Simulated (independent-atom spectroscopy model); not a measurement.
# Electron backscattering and penetration of Ti₅Nb₅Ge₆

Material: Ti₅Nb₅Ge₆, density 6.956 g/cm³ (from a DFT-relaxed cell). Monte Carlo simulation with 6000 electron tracks, free-atom Dirac elastic cross sections and the Joy-Luo stopping power; no straggling, secondaries or channelling.

Input settings:

```yaml
task: "sem"
elements: ["Ti", "Nb", "Ge"]
counts: [5, 5, 6]
density: 6.956   # g/cm^3
beam_energy: [15, 20, 50]   # keV
tilt: 0   # deg
```

Beam tilt 0° from the normal.

```
beam (keV)  backscatter coefficient  mean exit energy / beam energy  depth holding 99 % of tracks (nm)  median deposition depth (nm)  radius holding 90 % of exits (nm)
        15                     0.33                            0.71                                840                           260                                460
        20                     0.32                            0.70                               1300                           410                                750
        50                     0.33                            0.69                               6000                          1900                               3600
```

Run: 3.1 s of CPU time on 1 thread of Intel(R) Xeon(R) Processor @ 2.60GHz (shared host), peak memory 0.87 GiB.
